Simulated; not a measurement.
Relaxed-ion elastic tensor of MgO in space group P4_2/mnm (No. 136; Mg on 4g, O on 4f) in GPa (Voigt order), plane-wave PAW PBEsol; density 2.69 g/cm³, 12.44 Å³ per atom.

```
 122  96.0  95.8   0.0   0.0   0.0
96.0   122  95.8   0.0   0.0   0.0
95.8  95.8   205   0.0   0.0   0.0
 0.0   0.0   0.0  44.4   0.0   0.0
 0.0   0.0   0.0   0.0  44.4   0.0
 0.0   0.0   0.0   0.0   0.0  67.1
```

### Question
Is the crystal mechanically stable?

### Answer
Yes: the smallest eigenvalue of C is 26.0 GPa.

### Question
Work out the Voigt, Reuss and Hill averages.

### Answer
K_V = 114, K_R = 108, K_H = 111; G_V = 41.9, G_R = 30.7, G_H = 36.3 GPa.

### Question
Give Young's modulus, Poisson's ratio, Pugh's ratio and the universal anisotropy index.

### Answer
E = 9KG/(3K + G) = 98.1 GPa; ν = 0.35; K/G = 3.05 (ductile by the Pugh limit of 1.75); A_U = 5G_V/G_R + K_V/K_R − 6 = 1.89.

### Question
Estimate the sound speeds and the Debye temperature.

### Answer
v_l = √((K + 4G/3)/ρ) = 7690 m/s, v_t = √(G/ρ) = 3670 m/s, mean 4130 m/s; Θ = (h/k)(3n/4πV)^(1/3) v_m = 531 K.

### Question
How much does each axis shrink under pressure?

### Answer
Linear compressibilities β_i = Σ_j S_ij (j = 1 to 3): x 4.1, y 4.1, z 1.00 per TPa.

The start of the workflow was typed in or built on a structure type; neither database checked (COD, Materials Project) lists it. It is not the phase usual at ambient conditions (space group No. 225). The PBEsol relaxation kept the symmetry of its start; its stability against distortions is not shown here.

Potentials: the earlier of the program's two PAW sets. The files were generated under PBE; for other functionals the program regenerates the frozen cores, and for LDA and PBEsol the local potential too.
